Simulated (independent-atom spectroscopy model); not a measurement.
## Photoelectron survey of Hf

Material: Hf, density 13.31 g/cm³ (nominal value). Simulated without chemical shifts from Dirac-Slater cross sections, dipole angular factors and TPP-2M paths; analyser transmission is flat. The TPP-2M gap parameter is set to 0, which shortens the paths if the solid is an insulator. At this photon energy non-dipole terms are ignored and TPP-2M is extrapolated. Listed are full shells bound by more than 14 eV, with kinetic energy above 150 eV and area above 1 % of the strongest (a doublet is listed only if both partners pass the cuts on binding and kinetic energy, and then whole if its stronger partner passes 1 %); Auger lines and the 2s levels of N, O and F are left out, and shallow levels are bands in real solids.

Conditions: photon energy 9251.7 eV, 60° between source and analyser.

| binding energy (eV) | assignment | relative intensity |
| --- | --- | --- |
| 29.9 | Hf 5p3/2 | 3.6 |
| 38.0 | Hf 5p1/2 | 2.3 |
| 64.2 | Hf 5s | 2.8 |
| 211.5 | Hf 4d5/2 | 13.1 |
| 220.0 | Hf 4d3/2 | 10.0 |
| 380.7 | Hf 4p3/2 | 26.3 |
| 438.2 | Hf 4p1/2 | 15.6 |
| 538.0 | Hf 4s | 15.4 |
| 1662.0 | Hf 3d5/2 | 58.6 |
| 1716.0 | Hf 3d3/2 | 44.3 |
| 2107.0 | Hf 3p3/2 | 100.0 |
| 2365.0 | Hf 3p1/2 | 56.5 |
| 2601.0 | Hf 3s | 48.0 |
